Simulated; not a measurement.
TlI:
Space group Pm-3m (No. 221); a = b = c = 4.285 Å, α = β = γ = 90.00°

| atom | site | symmetry | x | y | z |
|---|---|---|---|---|---|
| Tl | 1a | m-3m | 0.0000 | 0.0000 | 0.0000 |
| I | 1b | m-3m | 0.5000 | 0.5000 | 0.5000 |

This is the PBE-relaxed structure.

Question: All from PBE (plane waves, PAW), unless another level is named. Give the smallest direct gap on the standard path.

Answer: 2.10 eV.

Question: What about the formation energy from the elements (no fitted shifts)?

Answer: -0.63 eV/atom.

Question: And the hole effective mass?

Answer: 0.27, 1.6, 1.6 mₑ (principal values).

Question: What about the band gap?

Answer: 1.82 eV (indirect).

Question: And the weight of the valence-edge state by species (Voronoi cells)?

Answer: I 85 %, Tl 15 %.

Question: Predict the weight of the conduction-edge state by species (Voronoi cells).

Answer: Tl 75 %, I 25 %.

The first step of the workflow began from a Materials Project structure, measured or hypothetical; the Crystallography Open Database files this formula in space group No. 221, but the cells were not matched. Whether it is the stable phase at ambient conditions was not checked. Symmetry was held in the PBE relaxation; whether a distortion lowers the energy is not shown. The references are the lowest solids computed at this level, not always the standard phases. Scalar-relativistic: spin–orbit coupling is off unless named, which matters more the heavier the elements.

Potentials: the later of the program's two PAW sets.
